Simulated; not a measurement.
Relaxed TlBr (CsCl type):

```
CELL_PARAMETERS angstrom
      8.10641     0.00000     0.00000
      0.00000     4.05321     0.00000
      0.00000     0.00000     4.05321
ATOMIC_POSITIONS crystal
  Tl 0.00000 0.00000 0.00000
  Tl 0.50000 0.00000 0.00000
  Br 0.25000 0.50000 0.50000
  Br 0.75000 0.50000 0.50000
```

A phonon eigenvector at X = (0.5, 0.0, 0.0) is frozen into this cell: atom i moves by Q times the vector below, so Q is the largest atomic displacement, in Å. The cell is held. (q is in reciprocal vectors of the primitive cell; the cell shown is doubled to hold the pattern.)

```tsv
atom	x	y	z
Br3	1.000	0.000	0.000
Br4	-1.000	0.000	0.000
```

Atoms not listed stay in place.

Level of theory: PBE (plane waves to 420 eV, PAW, scalar-relativistic). k mesh 4×8×8 (Γ-centred), Fermi-Dirac smearing 0.05 eV. E stands for the smeared free energy. Spin-orbit coupling is left out, though Tl is heavy. TlBr was relaxed with its symmetry unable to fall. ΔE is measured from the undisplaced structure.

```json
[
 {"Q (Å)": "-0.180", "ΔE (meV/cell)": "92.7"},
 {"Q (Å)": "-0.120", "ΔE (meV/cell)": "40.8"},
 {"Q (Å)": "-0.060", "ΔE (meV/cell)": "10.1"},
 {"Q (Å)": "0.000", "ΔE (meV/cell)": "0.0"},
 {"Q (Å)": "0.060", "ΔE (meV/cell)": "10.1"},
 {"Q (Å)": "0.120", "ΔE (meV/cell)": "40.8"},
 {"Q (Å)": "0.180", "ΔE (meV/cell)": "92.7"}
]
```

**Question.** Which DFPT wavenumber at X = (0.5, 0.0, 0.0) belongs to this mode?
(A) 42 cm⁻¹
(B) 98 cm⁻¹
(C) 61 cm⁻¹

**Answer.** B, 98 cm⁻¹. The curvature of the scan gives 98 cm⁻¹

(A displaced cell: forces are minus the slopes of the energy, force constants its curvatures, and phonons follow from these.)
